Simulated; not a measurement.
ZnS (zinc blende, F-43m) at seven volumes, plane-wave PAW LDA, scaled uniformly. One row is withheld.

```tsv
V (Å³/atom)	P (GPa)	gap on the k-mesh (eV)
16.904	10.04	2.55
17.461	6.13	2.40
18.019	?	?
18.576	-0.01	2.12
19.133	-2.40	1.99
19.691	-4.43	1.86
20.248	-6.16	1.74
```

### Question
Fit the shown pressures and predict the withheld one.

### Answer
Third-order Birch–Murnaghan: P = (3/2)B₀(x^(7/2) − x^(5/2))[1 + (3/4)(B′ − 4)(x − 1)] with x = (V₀/V)^(2/3). Least squares on the six rows gives V₀ = 18.574 Å³/atom, B₀ = 86.41 GPa, B′ = 4.44. At V = 18.019, x = 1.0204 and P = 2.80 GPa. The run itself gave 2.81 GPa.

### Question
Do the same for the gap.

### Answer
A parabola in y = ln(V/V₀) gives E_g = 2.12 + (-4.5)y + (1)y² eV; at y = -0.0303 that is 2.26 eV. The run gave 2.26 eV.

Symmetry was held in the LDA relaxation.

Potentials: the earlier of the program's two PAW sets. The files were generated under PBE; for other functionals the program regenerates the frozen cores, and for LDA and PBEsol the local potential too.
